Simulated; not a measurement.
Polymorphs of RuW, each relaxed with r²SCAN (plane waves, PAW):

A: L1₀ or tetragonal B2 (P4/mmm)
a = 2.787 Å, b = 2.787 Å, c = 3.796 Å, α = 90.00°, β = 90.00°, γ = 90.00°

| atom | site | symmetry | x | y | z |
|---|---|---|---|---|---|
| Ru | 1d | 4/mmm | 0.5000 | 0.5000 | 0.5000 |
| W | 1a | 4/mmm | 0.0000 | 0.0000 | 0.0000 |

B: Cmcm
a = 2.807 Å, b = 9.775 Å, c = 4.391 Å, α = 90.00°, β = 90.00°, γ = 90.00°

```tsv
atom	site	symmetry	x	y	z
W	4c	m2m	0.0000	0.3416	0.2500
Ru	4c	m2m	0.0000	0.0876	0.2500
```

C: rock salt (Fm-3m)
a = b = c = 5.100 Å, α = β = γ = 90.00°

```csv
atom,site,symmetry,x,y,z
Ru,4a,m-3m,0.0000,0.0000,0.0000
W,4b,m-3m,0.5000,0.5000,0.5000
```

### Question
Put the candidates in order of energy per atom at 0 K, lowest first, for r²SCAN.

### Answer
A (+0 meV/atom), B (+123 meV/atom), C (+926 meV/atom)

Constructed cells (a structure type filled with these elements, in neither database checked): A. Typed or built starts, not in the databases checked: B; C. Unstable at this level: C. All cells were relaxed under the symmetry of their starts (and spin orders); stability against distortions was not tested throughout. Named crystals with no word on spin ran without spin polarisation. Spin–orbit coupling is left out wherever it is not named.

Energies hold the estimated change up to a 700 eV cutoff; steps of a few meV lie near the error of the meshes.

Potentials: the earlier of the program's two PAW sets. The files were generated under PBE; for other functionals the program regenerates the frozen cores, and for LDA and PBEsol the local potential too.
